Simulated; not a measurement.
# Is this MgCd3Se4 stable against decomposition?

Computed with DFT PBE, scalar-relativistic, plane waves, PAW. Settings: cutoff 420 eV, Γ-centred meshes spaced at most about 0.3 Å⁻¹, and about 0.25 Å⁻¹ or finer for metals (2π included), Gaussian smearing. No spin polarisation.

Formation energies are uncorrected and refer to the elements' standard structures at the same level.

All energies are static (0 K, no zero-point motion). The reference form of Se is held partly by dispersion forces, which this level lacks.

The competitors are the elements and 15 reference phases of this chemical system (from databases or known types, among them CdSe, CdSe2, Mg15Cd, Mg2Cd, Mg3Cd, Mg5Cd, Mg5Se, Mg7Cd), relaxed at the same level; other known phases may be missing.

The candidate was reached from: Mg and Cd ordered on rock salt sites.

```
CELL_PARAMETERS angstrom
4.02054 0.00000 0.00000
0.00000 4.02054 0.00000
0.00000 0.00000 11.39332
ATOMIC_POSITIONS crystal
Mg 0.00000 0.00000 0.50000
Cd 0.00000 0.00000 0.00000
Cd 0.50000 0.50000 0.25198
Cd 0.50000 0.50000 0.74803
Se 0.00000 0.00000 0.25516
Se 0.50000 0.50000 0.50000
Se 0.00000 0.00000 0.74484
Se 0.50000 0.50000 0.00000
```

Task: Into what would it decompose?

Result: Its formation energy is -0.663 eV/atom. The lowest competing mixture at this composition is this:

```json
{"phase": "CdSe", "space group": "F-43m (No. 216)", "source": "Materials Project", "share of atoms": "0.7500", "ΔE_f (eV/atom)": "-0.633"}
{"phase": "MgSe", "space group": "P6_3mc (No. 186)", "source": "Materials Project", "share of atoms": "0.2500", "ΔE_f (eV/atom)": "-1.261"}
```

The mixture lies at -0.790 eV/atom, and the candidate lies 127 meV/atom above it. The candidate matches no cell in the subsets of the Crystallography Open Database and the Materials Project at hand. It is metastable at best. Whether it is a true minimum wasn't tested by phonons.
